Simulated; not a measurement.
Settings and field gradients in ThH₂SO₆

Cell: a measured structure from the Crystallography Open Database (COD), ions relaxed with PBE at fixed cell.

Space group Pnma (No. 62); a = 11.6838, b = 6.0470, c = 7.0471 Å.

| site | Wyckoff | site symmetry | x | y | z |
| --- | --- | --- | --- | --- | --- |
| Th | 4c | .m. | 0.0629 | 0.2500 | 0.1482 |
| H | 8d | 1 | 0.8371 | 0.0182 | 0.1672 |
| S | 4c | .m. | 0.8609 | 0.2500 | 0.5530 |
| O17 | 4c | .m. | 0.9770 | 0.2500 | 0.4692 |
| O21 | 8d | 1 | 0.1570 | 0.9505 | 0.3275 |
| O29 | 4c | .m. | 0.2737 | 0.2500 | 0.1017 |
| O33 | 8d | 1 | 0.9110 | 0.0015 | 0.1039 |

One atom of each set is listed.

Reference run. Computed with an electronic-structure code: DFT, PBE, plane waves and PAW, scalar-relativistic, 420 eV cutoff, Γ-centred 2×4×3 k-points, Fermi–Dirac smearing 0.02 eV.

It gives V_zz (10²¹ V/m²) Th 19.47 (η 0.26), O21 13.76 (η 0.12), H 3.94 (η 0.03), among others. Each of these runs changes the input as listed (caps on SCF iterations aside):

A. scf.algorithm: not typed → density_mixing; kpoints.mp_grid.grid: [2, 4, 3] → [2, 5, 4]; total_charge: not typed → 1
B. scf.eigensolver.kind: not typed → davidson; kpoints.mp_grid.grid: [2, 4, 3] → [1, 2, 2]; total_charge: not typed → 1

(1) Which of these changes matter for the gradients?

Results:

(1) 

| run | Th V_zz (η) | O21 V_zz (η) | H V_zz (η) | largest change of a gradient tensor, all atoms | note |
| --- | --- | --- | --- | --- | --- |
| A | 18.20 (0.05) | 13.12 (0.06) | 3.93 (0.02) | 2.65 | converged; cell charge +1 on a uniform background; no gap left; odd number of electrons without spin polarisation |
| B | 18.10 (0.03) | 13.10 (0.06) | 3.93 (0.02) | 2.93 | converged; cell charge +1 on a uniform background; no gap left; mesh coarser than the reference's; odd number of electrons without spin polarisation |

Several of them move the gradients by like amounts, and they share one change: total_charge: not typed → 1.

Run A changes kpoints.mp_grid.grid, total_charge together, so the table can't tell their shares apart.

Run B changes kpoints.mp_grid.grid, total_charge together, so the table can't tell their shares apart.

On the reference run: Spin–orbit coupling is left out, which shifts gradients on Th by tens of per cent. The entry's hydrogen positions were far off; the other atoms hardly move on relaxation.

Time and hardware: 3 timed runs behind this (inputs of 40 atoms) needed 58 s to 9.9 min of wall time each, on one thread of Arm Neoverse V1. Launch command: `dft run input.yaml --threads 1 --pin off --max-ram 3072MiB --backend cpu --events-out ev --progress --plain --runs-dir out`. The hosts were shared, so the times are rough. The program was a development build.
